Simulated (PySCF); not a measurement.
## What different calculations give for C6H6O (SMILES C1=C[C@H]2C=C[C@@H]1O2)

**Molecular properties.** Dipole moment: 1.73 D (PBE/def2-TZVP, PySCF) [1]. Dipole moment: 1.83 D (PBE0/def2-TZVP, PySCF) [1]. Highest occupied level: -5.28 eV (PBE/def2-TZVP, PySCF) [1]. Highest occupied level: -6.50 eV (PBE0/def2-TZVP, PySCF) [1]. Mean static polarisability: 65.0 bohr³ (PBE/def2-TZVP, PySCF) [1]. Mean static polarisability: 63.4 bohr³ (PBE0/def2-TZVP, PySCF) [1]. Orbital gap: 3.43 eV (PBE/def2-TZVP, PySCF) [1]. Orbital gap: 5.64 eV (PBE0/def2-TZVP, PySCF) [1].

[1] gas phase, geometry PBE-D3(BJ)/def2-SVP.

Each value carries the errors of the level beside it; levels differ from row to row.
